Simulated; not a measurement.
# Profile along the Sn–Sn line in ZrSnTe (space group P4/nmm)

ZrSnTe (space group P4/nmm)

```cif
data_Sn2Te2Zr2
_chemical_formula_sum 'Zr2 Sn2 Te2'
_space_group_name_H-M_alt 'P4/nmm :1'
_space_group_IT_number 129
_space_group_name_Hall 'P 4ab 2ab -1ab'
_cell_length_a 4.01242
_cell_length_b 4.01242
_cell_length_c 8.61740
_cell_angle_alpha 90.000
_cell_angle_beta 90.000
_cell_angle_gamma 90.000
loop_
_space_group_symop_operation_xyz
  'x, y, z'
  '-y+1/2, x+1/2, z'
  '-x, -y, z'
  'y+1/2, -x+1/2, z'
  'x+1/2, -y+1/2, -z'
  '-y, -x, -z'
  '-x+1/2, y+1/2, -z'
  'y, x, -z'
  '-x+1/2, -y+1/2, -z'
  'y, -x, -z'
  'x+1/2, y+1/2, -z'
  '-y, x, -z'
  '-x, y, z'
  'y+1/2, x+1/2, z'
  'x, -y, z'
  '-y+1/2, -x+1/2, z'
loop_
_atom_site_label
_atom_site_type_symbol
_atom_site_symmetry_multiplicity
_atom_site_Wyckoff_symbol
_atom_site_fract_x
_atom_site_fract_y
_atom_site_fract_z
_atom_site_occupancy
Zr1 Zr 2 c 0.50000 0.00000 0.26446 1
Sn1 Sn 2 a 0.00000 0.00000 0.00000 1
Te1 Te 2 c 0.00000 0.50000 0.38150 1
```

Fields along a shortest Sn–Sn line of a (001) plane (2.84 Å), from Sn to Sn, interpolated on the slice's grid (step about 0.1 Å). The numbers are results of LDA (plane waves to 420 eV, PAW, scalar-relativistic), not measurements. k mesh 12×12×6. Near the nuclei the fields are pseudised (PAW); where an atom keeps semicore shells as valence, they peak there. At this level ZrSnTe has no gap: its bands overlap by about 0.2 eV. Spin-orbit coupling is left out, though Te is heavy. This structure of ZrSnTe comes from the Materials Project and wasn't matched to a measured cell, so whether it has been observed is unchecked. ZrSnTe is run without spin polarisation. ZrSnTe was relaxed with its symmetry unable to fall.

```json
[
 {"distance from Sn (Å)": "0.00", "valence electron density (e/Å³)": "16.62", "electron localisation function": "x"},
 {"distance from Sn (Å)": "0.28", "valence electron density (e/Å³)": "11.27", "electron localisation function": "x"},
 {"distance from Sn (Å)": "0.57", "valence electron density (e/Å³)": "3.87", "electron localisation function": "0.11"},
 {"distance from Sn (Å)": "0.85", "valence electron density (e/Å³)": "0.99", "electron localisation function": "0.29"},
 {"distance from Sn (Å)": "1.14", "valence electron density (e/Å³)": "0.40", "electron localisation function": "0.34"},
 {"distance from Sn (Å)": "1.42", "valence electron density (e/Å³)": "0.31", "electron localisation function": "0.44"},
 {"distance from Sn (Å)": "1.70", "valence electron density (e/Å³)": "0.40", "electron localisation function": "0.34"},
 {"distance from Sn (Å)": "1.99", "valence electron density (e/Å³)": "0.99", "electron localisation function": "0.29"},
 {"distance from Sn (Å)": "2.27", "valence electron density (e/Å³)": "3.86", "electron localisation function": "0.11"},
 {"distance from Sn (Å)": "2.56", "valence electron density (e/Å³)": "11.28", "electron localisation function": "x"},
 {"distance from Sn (Å)": "2.84", "valence electron density (e/Å³)": "16.61", "electron localisation function": "x"}
]
```

x: too close to a nucleus for the ELF to mean much.

Density on the Sn–Sn line (2.84 Å) at its midpoint: 0.31 e/Å³. ELF at that point: 0.44.
